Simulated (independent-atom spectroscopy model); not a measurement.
**Electron backscattering and penetration of MgPt**

Material: MgPt, density 11.368 g/cm³ (from a DFT-relaxed cell). Simulated by single-scattering Monte Carlo in a thick homogeneous target (6000 tracks per energy, so values carry statistical noise): Dirac partial-wave elastic cross sections of free atoms and continuous slowing down by the Joy-Luo formula, without straggling or secondary electrons. Tracks are followed down to 3 % of the beam energy or 100 eV, whichever is larger.

Input settings:

```yaml
task: "sem"
elements: ["Mg", "Pt"]
counts: [1, 1]
density: 11.368   # g/cm^3
beam_energy: [7, 10, 30]   # keV
tilt: 0   # deg
```

Beam tilt 0° from the normal.

```tsv
beam (keV)	backscatter coefficient	mean exit energy / beam energy	depth holding 99 % of tracks (nm)	median deposition depth (nm)	radius holding 90 % of exits (nm)
7	0.41	0.74	180	51	86
10	0.44	0.75	300	87	150
30	0.46	0.76	1700	470	880
```

Run: 1.2 s of CPU time on 1 thread of Intel(R) Xeon(R) Processor @ 2.60GHz (shared host), peak memory 0.87 GiB.
